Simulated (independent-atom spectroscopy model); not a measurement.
Angle-resolved photoemission from 0.4 nm BaTiO₃ on Si

Simulated: angle-resolved photoelectron peak ratio of a uniform film on a substrate, with effective attenuation lengths from TPP-2M inelastic mean free paths (nominal band gaps) corrected for elastic scattering by the single-scattering albedo, Dirac-Hartree-Slater cross sections, magic-angle geometry in the dipole approximation. Angles are from the surface normal. Film BaTiO₃ (5.7 g/cm³) on Si (2.33 g/cm³), photon energy 1486.7 eV, peaks Ba 3d5/2 (film) and Si 2s (substrate).

Attenuation lengths: 1.21 nm for the film peak in the film, 2.06 nm for the substrate peak in the film and 2.75 nm in the substrate.

The ratio is R = R∞·[1 − exp(−d/(L_f cos θ))]/exp(−d/(L_s cos θ)), with L_f and L_s the first two lengths and R∞ = 3.437 the ratio of the bulk signals, which holds the third.

```
emission angle (°)  film/substrate ratio
                 0                  1.18
                10                  1.20
                20                  1.26
                30                  1.37
                40                  1.56
                45                  1.69
                50                  1.87
                55                  2.12
```
